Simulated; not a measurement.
**TiW3: rattling a relaxed structure**

All numbers below come from DFT PBE, scalar-relativistic, plane waves, PAW. Settings: cutoff 420 eV, Γ-centred mesh 8×8×8 on the computed 8-atom cell, Gaussian smearing of 0.10 eV; no spin polarisation.

The cell below (8 atoms, Pm-3n (No. 223)) is relaxed within its symmetry. It is a trial structure, and others of TiW3 can lie lower.

```
Ti W
1.0
     5.07252    0.00000    0.00000
     0.00000    5.07252    0.00000
     0.00000    0.00000    5.07252
Ti W
2 6
Direct
  0.00000 0.00000 0.00000
  0.50000 0.50000 0.50000
  0.00000 0.50000 0.25000
  0.00000 0.50000 0.75000
  0.25000 0.00000 0.50000
  0.75000 0.00000 0.50000
  0.50000 0.75000 0.00000
  0.50000 0.25000 0.00000
```

For the test it was strained at random by about 1.5 %, the atoms were moved at random (σ = 0.10 Å), and all was relaxed without symmetry on a coarse k mesh with 0.1 eV smearing.

The k mesh leaves about 4 meV/atom of noise in metals. Spin–orbit coupling is left out.

**Question.** What happens?

**Answer.** It returns to Pm-3n (No. 223), within 1 meV/atom of the start's energy. No instability shows in this cell, though one random start can't exclude a very soft mode.

Cost: 3 runs of about 8.9 core-minutes in all, on Arm Neoverse V2 (shared hosts).